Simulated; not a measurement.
Relaxed-ion elastic tensor of Ba2HfO4 in space group I4/mmm (No. 139; Ba on 4e, Hf on 2a, O on 4c, O on 4e) in GPa (Voigt order), PBEsol in a plane-wave PAW code; density 7.49 g/cm³, 16.38 Å³ per atom.

```
 245  57.7  70.0   0.0   0.0   0.0
57.7   245  70.0   0.0   0.0   0.0
70.0  70.0   206   0.0   0.0   0.0
 0.0   0.0   0.0  45.0   0.0   0.0
 0.0   0.0   0.0   0.0  45.0   0.0
 0.0   0.0   0.0   0.0   0.0  63.8
```

Q: Is the crystal mechanically stable?

A: Yes: the smallest eigenvalue of C is 45.0 GPa.

Q: Work out the Voigt, Reuss and Hill averages.

A: K_V = 121, K_R = 121, K_H = 121; G_V = 64.0, G_R = 59.1, G_H = 61.6 GPa.

Q: Give Young's modulus, Poisson's ratio, Pugh's ratio and the universal anisotropy index.

A: E = 9KG/(3K + G) = 158 GPa; ν = 0.28; K/G = 1.97 (ductile by the Pugh limit of 1.75); A_U = 5G_V/G_R + K_V/K_R − 6 = 0.42.

Q: Estimate the sound speeds and the Debye temperature.

A: v_l = √((K + 4G/3)/ρ) = 5210 m/s, v_t = √(G/ρ) = 2870 m/s, mean 3200 m/s; Θ = (h/k)(3n/4πV)^(1/3) v_m = 375 K.

Q: Solve the Christoffel equation for the three sound speeds along x, y, z.

A: Eigenvalues of C_ijkl n_j n_l equal ρv². In km/s, slowest first: x 2.45, 2.92, 5.72; y 2.45, 2.92, 5.72; z 2.45, 2.45, 5.24.

Q: How much does each axis shrink under pressure?

A: Linear compressibilities β_i = Σ_j S_ij (j = 1 to 3): x 2.6, y 2.6, z 3.1 per TPa.

The first step of the workflow began from a Materials Project structure, measured or hypothetical; the Crystallography Open Database copy checked does not list it. Whether it is the stable phase at ambient conditions was not checked. Symmetry was held in the PBEsol relaxation; whether a distortion lowers the energy is not shown. The run is not spin-polarised. Spin–orbit coupling is left out wherever it is not named.

Potentials: the later of the program's two PAW sets.
